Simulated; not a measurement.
Phonons of a relaxed structure of TiAl by density-functional perturbation theory (low response-accuracy setting, no LO–TO term) at Γ and zone-boundary points with q components 0 or ½ of the primitive reciprocal vectors. Computed with PBE (plane waves to 420 eV, PAW, scalar-relativistic). Γ-centred k-mesh 16×16×12, Fermi–Dirac smearing 0.05 eV. The values are rounded to 5 cm⁻¹; in metals and narrow-gap cells they move by 10 % and more with mesh and smearing.

```yaml
crystal:
  lattice:
    - [2.82408, 0.00000, 0.00000]
    - [0.00000, 2.82408, 0.00000]
    - [0.00000, 0.00000, 4.07063]
  atoms:
    - { symbol: Al, position: [0.50000, 0.50000, 0.50000] }
    - { symbol: Ti, position: [0.00000, 0.00000, 0.00000] }
```

Space group P4/mmm (No. 123), AFLOW prototype AB_tP2_123_a_d (L1_0, as in CuAu).

```csv
q,wavenumbers (cm⁻¹; i marks imaginary)
Γ,"0 (×3), 265 (×2), 300"
"X (½, 0, 0)","150, 210, 220, 265, 290, 295"
"M (½, ½, 0)","270 (×2), 280, 300, 320 (×2)"
"Z (0, 0, ½)","160, 180 (×2), 210 (×2), 285"
```

No instability shows at these points (nothing beyond 15i cm⁻¹, the threshold used here). Other wavevectors were not sampled, so this does not prove stability.

No spin polarisation in the result.
